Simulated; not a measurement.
Relaxed-ion elastic tensor of GaFe3 (Cu3Au type, space group No. 221) in GPa (Voigt order), plane-wave PAW PBE; density 8.06 g/cm³, 12.21 Å³ per atom.

```
193  153  153  0.0  0.0  0.0
153  193  153  0.0  0.0  0.0
153  153  193  0.0  0.0  0.0
0.0  0.0  0.0  121  0.0  0.0
0.0  0.0  0.0  0.0  121  0.0
0.0  0.0  0.0  0.0  0.0  121
```

Question: Is the crystal mechanically stable?

Answer: Yes: the smallest eigenvalue of C is 40.0 GPa.

Question: Work out the Voigt, Reuss and Hill averages.

Answer: K_V = 166, K_R = 166, K_H = 166; G_V = 80.3, G_R = 40.1, G_H = 60.2 GPa.

Question: Give Young's modulus, Poisson's ratio, Pugh's ratio and the universal anisotropy index.

Answer: E = 9KG/(3K + G) = 161 GPa; ν = 0.34; K/G = 2.76 (ductile by the Pugh limit of 1.75); A_U = 5G_V/G_R + K_V/K_R − 6 = 5.02.

Question: Estimate the sound speeds and the Debye temperature.

Answer: v_l = √((K + 4G/3)/ρ) = 5530 m/s, v_t = √(G/ρ) = 2730 m/s, mean 3070 m/s; Θ = (h/k)(3n/4πV)^(1/3) v_m = 397 K.

Space group Pm-3m (Cu3Au type). The workflow started from a Materials Project entry (that database holds measured and hypothetical structures alike); the Crystallography Open Database files this formula in space group No. 221, but the cells were not matched. Whether it is the stable phase at ambient conditions was not checked. The PBE relaxation kept the symmetry of its start; whether a distortion lowers the energy is not shown. Magnetic state: ferromagnetic, chosen from 4 collinear starts compared on coarse meshes (ties went to the first, and starts can fall back to one state), not a proven ground state. As this level gives no gap, shear constants depend on the k-mesh and smearing (Fermi–Dirac, 0.1 eV here).

Potentials: the later of the program's two PAW sets.
